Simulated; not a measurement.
SrAg2Ge2:
```yaml
crystal:
  lattice:
    - [-2.25521, 2.25521, 5.43038]
    - [2.25521, -2.25521, 5.43038]
    - [2.25521, 2.25521, -5.43038]
  atoms:
    - { symbol: Ge, position: [0.38529, 0.38529, 0.00000] }
    - { symbol: Ge, position: [0.61471, 0.61471, 0.00000] }
    - { symbol: Ag, position: [0.75000, 0.25000, 0.50000] }
    - { symbol: Ag, position: [0.25000, 0.75000, 0.50000] }
    - { symbol: Sr, position: [0.00000, 0.00000, 0.00000] }
```

Relaxed with PBE. Special points in fractions of this cell's reciprocal vectors: Γ (0.000, 0.000, 0.000); X (0.000, 0.000, 0.500); P (0.250, 0.250, 0.250); N (0.000, 0.500, 0.000); M (0.500, 0.500, -0.500); S (0.293, 0.707, -0.293); S0 (-0.293, 0.293, 0.293); R (-0.086, 0.086, 0.500); G (0.500, 0.500, -0.086).

Problem. List the band energies nearest the Fermi level at these points for DFT-PBE with PAW potentials.

Solution. In eV from the Fermi level; about four levels below and three above (degenerate sets whole), none deeper than 8.9 eV; points with the same levels are listed once.

```csv
k,below,above
Γ,-3.62 -3.36 -0.80 -0.80,0.67 0.67 0.98
X,-2.47 -2.13 -1.92 -0.81,1.94 3.34 3.66
P,-2.39 -2.39 -2.37 -1.32 -1.32,1.23 4.57 4.77 4.77
N,-4.55 -3.49 -2.78 -0.59,0.49 1.45 1.70
M,-4.12 -3.62 -1.30 -1.30,0.11 0.83 1.25
S,-4.19 -1.01 -0.76 -0.72,2.08 2.54 2.82
R,-2.45 -1.80 -1.72 -0.62,1.97 3.52 3.65
```

Space group I4/mmm. The workflow started from an entry of the Crystallography Open Database (COD). Its standing as an ambient phase is unchecked. Symmetry was held in the PBE relaxation; whether a distortion lowers the energy is not shown. The run is not spin-polarised. Spin–orbit coupling is left out wherever it is not named.

Potentials: the later of the program's two PAW sets.
